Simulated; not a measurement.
Values for one crystal, relaxed and computed with PBEsol (plane waves, PAW); other levels are named.

| Property | Value |
|---|---|
| Volume per atom | 14.76 Å³ |
| Electronic character | metallic (no gap) |
| Formation energy from the elements (no fitted shifts) | 4.5 kJ/mol of atoms |
| Zone-centre stability | no imaginary mode at Γ |
| Mechanical stability | unstable (C has a negative eigenvalue) |
| Density of states at the Fermi level | 0.49 states/eV per atom (mean over ±0.08 eV) |
| Pressure derivative B′ | 4.6 |

Problem. Which of these materials gives this?
A. BRh, CsCl type
B. AlP, CsCl type
C. Ti2AlN, P6_3/mmc (Ti on 4f, Al on 2d, N on 2a)
D. GaAs, CsCl type

Solution. B, AlP, CsCl type

Space group Pm-3m (CsCl type). The start of the workflow was typed in or built on a structure type; neither database checked (COD, Materials Project) lists it. It is not the phase usual at ambient conditions (space group No. 216). Symmetry was held in the PBEsol relaxation. The volume moved by 16 % from the start of the relaxation. The references are the lowest solids computed at this level, not always the standard phases.

Potentials: the earlier of the program's two PAW sets. The files were generated under PBE; for other functionals the program regenerates the frozen cores, and for LDA and PBEsol the local potential too.
